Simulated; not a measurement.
input.yaml

```yaml
crystal:
  lattice:
    - [2.8424144961, 0.0, 0.0]
    - [0.0, 4.6447475398, 0.0]
    - [0.0, 0.0, 5.2780738131]
  atoms:
    - { symbol: Mo, position: [0.0, 0.0, 0.1678823944] }
    - { symbol: Pt, position: [0.5, 0.5, 0.3327037936] }
    - { symbol: Pt, position: [0.5, 0.0, 0.6579244281] }
    - { symbol: Pt, position: [0.0, 0.5, 0.8414893839] }
basis:
  ecutwfc: 420
kpoints:
  mp_grid: { grid: [16, 10, 10] }
hamiltonian:
  xc: pbesol
scf:
  occupations: { method: gaussian, width: 0.1 }
output:
  forces: true
  stress: true
  eigenvalues: true
```

It can be run as
```bash
dft run input.yaml --threads 1 --pin off --backend cpu --events-out ev --progress --plain --runs-dir out  # memory cap (--max-ram) not shown
```

The calculation used an electronic-structure code, DFT PBEsol, scalar-relativistic, plane waves, PAW.

From the run's log, abridged:

```
Pseudopotentials: kind: paw
Pseudopotential: Mo, paw, valence charge 14, recommended cutoff 420 eV (normal)
Pseudopotential: Pt, paw, valence charge 18, recommended cutoff 420 eV (normal)
Functional definition: PBEsol
Crystal: 4 atoms, lattice volume = 69.683 Å³
Basis set: ecut = 420 eV, 1351 PW (Γ), exchange–correlation on 40×64×72 points (8 copies of the dense FFT grid, shifted against one another)
Bands: 41, of which v1, the nominal top of the filled ones, is band 34 counted from 1 (33 counted from 0)
Symmetry: 4 space group operations
Space group: Pmm2 (ITA 25), of the structure as read, at distance tolerance 4.1e-5 Å
k-points: 324 of 1600 (time reversal used)
Initial density: superposition of atomic densities (neutral atoms: chi_scale 0, normalization atom), corrected by the library's trained network
Initial wavefunctions: pseudopotential atomic-orbital guess
Functional: x = pbesol(κ = 0.804, μ = 0.12345679), c = pbesol(β = 0.046)
SCF iter   1: F=—  HF=-42048.569566 eV  |F-HF|=—  |Δ(HF+E_count)|=         —  Δρ=1.03e-2  dr2=6.10e-2  ethr=1.77e-3  ⟨swp⟩=5.4  Hψ=43829  notcnv=0
SCF iter   2: F=—  HF=-42048.563052 eV  |F-HF|=—  |Δ(HF+E_count)|=   6.51e-3  Δρ=5.36e-3  dr2=1.68e-2  ethr=8.97e-5  ⟨swp⟩=2.0  Hψ=19753  notcnv=0
SCF iter   3: F=—  HF=-42048.560135 eV  |F-HF|=—  |Δ(HF+E_count)|=   2.92e-3  Δρ=7.64e-4  dr2=4.93e-4  ethr=2.47e-5  ⟨swp⟩=2.0  Hψ=18054  notcnv=0
SCF iter   4: F=—  HF=-42048.560117 eV  |F-HF|=—  |Δ(HF+E_count)|=   1.77e-5  Δρ=1.24e-4  dr2=2.39e-5  ethr=7.26e-7  ⟨swp⟩=1.2  Hψ=13644  notcnv=0
SCF iter   5: F=—  HF=-42048.560099 eV  |F-HF|=—  |Δ(HF+E_count)|=   1.80e-5  Δρ=3.54e-5  dr2=1.73e-6  ethr=3.52e-8  ⟨swp⟩=2.2  Hψ=17730  notcnv=0
SCF iter   6: F=-42048.560099 eV  HF=-42048.560099 eV  |F-HF|=4.44e-8  |Δ(HF+E_count)|=   2.66e-7  Δρ=9.25e-6  dr2=7.77e-8  ethr=1.47e-10  ⟨swp⟩=6.5  Hψ=53633  notcnv=0
SCF 1 converged in 6 iterations: F = -42048.560099 eV  dr2 = 7.77e-8
SCF converged after 6 iterations
Free energy (F): -42048.560099 eV
Harris-Foulkes:  -42048.560099 eV  (|F-HF|=4.44e-8)
Internal energy: -42048.531703 eV  (E = F + TS)
E sigma→0 (E₀):  -42048.545901 eV
Entropy (-TS):   -0.028395 eV (-7.099 meV/atom)
Fermi energy:    19.168211 eV
--- Per-component energies (eV) ---
  E_band       = -681.951225
  E_kinetic    = 2335.346908
  E_local      = -5932.765398  (includes V_loc(G=0)·N_el)
  E_nonlocal   = 751.581648
  E_hartree    = 2152.719174
  E_xc         = -956.056612
  E_vxc        = -1125.902897  (∫ρ·V_xc dr)
  E_paw        = -31090.882366  (= ΣΔE_a)
  E_vpaw       = -1015.643753  (= ΣTr[D̂ρ^β])
  E_aug_tail   = 0.000622  (compensation charges beyond the density's cutoff)
  E_ewald      = -9309.545922
  E_core_change = 1.070243  (= ΣΔE_core)
  E_smearing   = -0.028395  (= −TS)
--- Forces (eV/Å), atoms counted from 1 ---
  atom   1  Mo     0.00000000     0.00000000    -0.29959147
  atom   2  Pt     0.00000000     0.00000000     0.07601467
  atom   3  Pt     0.00000000     0.00000000    -0.24548893
  atom   4  Pt     0.00000000     0.00000000     0.46896619
--- Stress (GPa, compression-positive) ---
      -25.918339       0.000000       0.000000
        0.000000     -28.976849       0.000000
        0.000000       0.000000     -33.730198
  P = ⅓ Tr σ = -29.5418 GPa (-295.418 kbar)
--- Band table (eV; the first three rows and the last of 324) ---
  k-point 0: bands = ["-79.3999", "-79.1330", "-79.0826", "-42.3260", "-33.6605", "-33.5111", "-33.4044", "-33.3782", "-33.3494", "-33.1951", "-33.1809", "-33.1726", "-33.0874", "-16.4142", "-16.3858", "-15.9236", "10.4651", "13.1346", "13.4362", "13.8582", "14.2311", "15.6336", "16.1652", "16.1993", "16.2255", "16.2571", "16.5699", "16.9640", "17.0996", "17.1958", "17.2203", "17.4076", "18.7872", "18.9058", "19.3839", "19.6632", "20.8603", "20.9227", "21.0551", "22.5952", "24.8639"]
  k-point 1: bands = ["-79.3999", "-79.1330", "-79.0826", "-42.3260", "-33.6604", "-33.5095", "-33.4044", "-33.3784", "-33.3492", "-33.1970", "-33.1809", "-33.1725", "-33.0874", "-16.4142", "-16.3862", "-15.9236", "10.5346", "13.1638", "13.4389", "13.8559", "14.2772", "15.5684", "16.1073", "16.2130", "16.2266", "16.2739", "16.6127", "16.9161", "17.0372", "17.1682", "17.2497", "17.3780", "18.7225", "18.8150", "18.9153", "20.3520", "20.4537", "20.8565", "21.0564", "23.1717", "24.7282"]
  k-point 2: bands = ["-79.3999", "-79.1330", "-79.0826", "-42.3261", "-33.6602", "-33.5050", "-33.4041", "-33.3789", "-33.3487", "-33.2020", "-33.1810", "-33.1723", "-33.0875", "-16.4142", "-16.3875", "-15.9237", "10.7389", "13.1669", "13.4830", "13.8669", "14.4139", "15.4104", "15.9660", "16.1784", "16.2140", "16.3230", "16.7380", "16.8416", "16.8538", "17.0918", "17.3174", "17.3308", "18.2966", "18.5404", "18.9393", "19.7968", "20.6822", "21.0597", "21.2440", "24.1003", "24.6736"]
  k-point 323: bands = ["-79.3923", "-79.1248", "-79.0757", "-42.2584", "-33.6418", "-33.5950", "-33.4933", "-33.4033", "-33.3287", "-33.3028", "-33.2596", "-33.1940", "-33.1776", "-16.5522", "-16.3477", "-16.3165", "13.3737", "13.4736", "13.4876", "13.6646", "14.7444", "14.7813", "14.9750", "15.1734", "16.7653", "16.9059", "17.2438", "17.9434", "18.3601", "18.5742", "18.6942", "18.8917", "19.2085", "19.6297", "19.7515", "20.9703", "20.9849", "21.0172", "21.5301", "22.1002", "24.8241"]
```

Self-consistency was reached.

Spin–orbit coupling is left out, which can shift energies with elements as heavy as these.

The PBEsol single point behind this (4 atoms in its input) needed 43 s on one thread (processor not recorded). The program was a development build.
